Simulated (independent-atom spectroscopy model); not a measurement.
## X-ray reflectivity of TiO₂ / GaN

Simulated: specular X-ray reflectivity by Parratt recursion with Névot-Croce roughness and Henke factors; no beam divergence or background; θ is the grazing angle of incidence, not 2θ. Photon energy 8047.8 eV; layers from the top.

```csv
layer,density (g/cm³),thickness (nm),roughness of its top (nm)
TiO₂,3.71,3.4,0.28
GaN,6.15,substrate,0.91
```

(θ (°), log₁₀ R): (0.100, -0.01), (0.150, -0.02), (0.200, -0.03), (0.250, -0.04), (0.300, -0.06), (0.350, -0.61), (0.400, -1.32), (0.450, -1.81), (0.500, -2.23), (0.550, -2.61), (0.600, -2.93), (0.650, -3.16), (0.700, -3.28), (0.750, -3.33), (0.800, -3.34), (0.850, -3.36), (0.900, -3.38), (0.950, -3.41), (1.000, -3.45), (1.050, -3.50), (1.100, -3.56), (1.150, -3.63), (1.200, -3.71), (1.250, -3.79), (1.300, -3.88), (1.350, -3.97), (1.400, -4.06), (1.450, -4.15), (1.500, -4.24), (1.550, -4.33), (1.600, -4.42), (1.650, -4.50), (1.700, -4.58), (1.750, -4.65), (1.800, -4.72), (1.850, -4.78), (1.900, -4.84), (1.950, -4.89), (2.000, -4.95), (2.050, -5.00)

The reflectivity stays below one half from 0.35° on. Away from its ends the grid shows no minima deeper than 0.02 in log₁₀ R, and log₁₀ R is -5.0 at 2.05°.
